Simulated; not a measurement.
Given:

ZrSiO₄:
```
CELL_PARAMETERS angstrom
     -3.33868     3.33868     3.01175
      3.33868    -3.33868     3.01175
      3.33868     3.33868    -3.01175
ATOMIC_POSITIONS crystal
  Zr 0.00000 0.00000 0.00000
  Zr 0.75000 0.25000 0.50000
  Si 0.50000 0.50000 0.00000
  Si 0.25000 0.75000 0.50000
  O  0.13591 0.31967 0.81624
  O  0.06967 0.75343 0.68376
  O  0.50343 0.31967 0.18376
  O  0.06967 0.38591 0.31624
  O  0.61409 0.93033 0.68376
  O  0.68033 0.86409 0.18376
  O  0.24657 0.93033 0.31624
  O  0.68033 0.49657 0.81624
```

This is the PBE-relaxed structure. x, y and z are the axes in which the lattice vectors are written.

Task: All from plane-wave PAW PBE, unless another level is named. Estimate the hole effective mass.

Result: 1.8, 1.8, 6.9 mₑ (principal values).

Task: Predict the electron effective mass.

Result: 1.6, 4.1, 11 mₑ (principal values).

Task: Give the formation energy from the elements (no fitted shifts).

Result: -3.10 eV/atom.

Task: Next, the valence-band maximum?

Result: on the Γ–Z line, 16 % of the way from Γ.

Task: And the conduction-band minimum?

Result: off the standard path, at k = (0.188, 0.365, 0.219) in fractions of the reciprocal vectors.

Space group I4_1/amd. The cell was relaxed with PBE under the symmetry of its start. The run is not spin-polarised. The references are the lowest solids computed at this level, not always the standard phases (solids in place of the gases). Scalar-relativistic: spin–orbit coupling is off unless named, which matters more the heavier the elements.

Potentials: the later of the program's two PAW sets.

Edges and masses are those of Kohn–Sham bands, whose gap is no quasiparticle gap.
